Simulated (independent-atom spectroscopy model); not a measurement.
**X-ray reflectivity of AlN / SiC / In / Pt / SrTiO₃**

Simulated: specular X-ray reflectivity by Parratt recursion with Névot-Croce roughness and Henke factors; no beam divergence or background; θ is the grazing angle of incidence, not 2θ. Photon energy 8047.8 eV; layers from the top.

```tsv
layer	density (g/cm³)	thickness (nm)	roughness of its top (nm)
AlN	3.07	40.1	0.14
SiC	3.05	1.78	0.23
In	7.1	9.95	0.14
Pt	20.43	4.44	0.94
SrTiO₃	5.12	substrate	0.69
```

(θ (°), log₁₀ R): (0.070, 0.00), (0.090, 0.00), (0.110, -0.01), (0.130, -0.01), (0.150, -0.01), (0.170, -0.01), (0.190, -0.01), (0.210, -0.02), (0.230, -0.02), (0.250, -0.05), (0.270, -0.88), (0.290, -0.13), (0.310, -0.44), (0.330, -0.22), (0.350, -0.25), (0.370, -0.51), (0.390, -0.40), (0.410, -0.45), (0.430, -0.84), (0.450, -0.76), (0.470, -0.78), (0.490, -1.07), (0.510, -0.78), (0.530, -0.70), (0.550, -0.85), (0.570, -0.79), (0.590, -0.70), (0.610, -0.82), (0.630, -1.00), (0.650, -0.97), (0.670, -1.01), (0.690, -1.27), (0.710, -1.48), (0.730, -1.39), (0.750, -1.51), (0.770, -1.85), (0.790, -1.75), (0.810, -1.61), (0.830, -1.78), (0.850, -2.00), (0.870, -1.84), (0.890, -1.79), (0.910, -2.05), (0.930, -2.39), (0.950, -2.27), (0.970, -2.29), (0.990, -2.75), (1.010, -3.89), (1.030, -3.24), (1.050, -3.40), (1.070, -4.30), (1.090, -3.21), (1.110, -3.07), (1.130, -3.61), (1.150, -3.69), (1.170, -3.08), (1.190, -3.09), (1.210, -3.75), (1.230, -4.52), (1.250, -3.65)

The reflectivity stays below one half from 0.37° on. Away from its ends the grid shows 15 minima deeper than 0.02 in log₁₀ R, and log₁₀ R is -3.6 at 1.25°. Above the critical angle this step would barely resolve the fastest fringes.
